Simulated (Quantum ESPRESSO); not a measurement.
Field gradients of H4NF from PBE PAW (JTH datasets; density from pw.x of a modified build of Quantum ESPRESSO, gradients reconstructed from it by a script), 30 Ha, k-mesh 6×6×3 through Γ:

```xyz
12
Lattice="4.4077 0.0000 0.0000 -2.2038 3.8172 0.0000 0.0000 0.0000 7.1363" Properties=species:S:1:pos:R:3 pbc="T T T"
H      2.2038     0.2891     6.5873
H      0.8515     2.0532     3.0192
H      3.0553     1.7640     6.5873
H      0.0000     3.5280     3.0192
H      1.3523     1.7640     6.5873
H     -0.8515     2.0532     3.0192
H      0.0000     2.5448     1.6316
H      2.2038     1.2724     5.1997
N      0.0000     2.5448     2.6741
N      2.2038     1.2724     6.2422
F      0.0000     2.5448     7.1195
F      2.2038     1.2724     3.5513
```
Geometry: a computed entry of the Materials Project; it was not checked against measured cells. It is H4NF in P6₃mc; whether this form has been observed was not checked. Stability against distortions was not tested. Forces on the atoms reach 0.28 eV/Å at this level.

Vzz is the sum of three terms, each taken along its main axis: the smooth valence density, the ions (nucleus and frozen core) with the augmentation charges of all other spheres, and the all-electron minus smooth density in the atom's own sphere. The split hangs on the datasets.  Cores are frozen. Against all-electron runs on small test molecules, this scheme's |Vzz| missed by −3 to +1 % on H.

```
site                         smooth valence density  ions and other spheres  own sphere  Vzz (a.u.)
---------------------------  ----------------------  ----------------------  ----------  ----------
H1 (atoms 1, 2, 3, 4, 5, 6)                  -1.485                   1.737  (withheld)  (withheld)
H2 (atoms 7, 8)                              -1.486                   1.737  (withheld)  (withheld)
```

Problem. Fill in the missing entries.

Solution. 
- H1 (atoms 1, 2, 3, 4, 5, 6), own sphere: -0.004
- H1 (atoms 1, 2, 3, 4, 5, 6), Vzz (a.u.): 0.248
- H2 (atoms 7, 8), own sphere: -0.004
- H2 (atoms 7, 8), Vzz (a.u.): 0.247
